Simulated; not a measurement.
SiO₂:
Space group P4₂/mnm (No. 136); a = b = 4.1947 Å, c = 2.6784 Å, α = β = γ = 90.00°

| atom | site | symmetry | x | y | z |
|---|---|---|---|---|---|
| Si | 2a | m.mm | 0.0000 | 0.0000 | 0.0000 |
| O | 4f | m.2m | 0.3061 | 0.3061 | 0.0000 |

This is the PBEsol-relaxed structure.

Problem. All from PBEsol (plane waves, PAW), unless another level is named. Estimate the electronic dielectric constant ε∞ (DFPT).

Solution. 3.43 (xx = yy), 3.60 (zz).

Problem. Predict the Born charges (a third of the trace).

Solution. Si +3.91, O -1.95 e.

Space group P4_2/mnm (rutile). This is a known high-pressure phase of the composition, computed here at zero pressure and temperature. The cell was relaxed with PBEsol under the symmetry of its start; its stability against distortions is not shown here.

Potentials: the later of the program's two PAW sets.
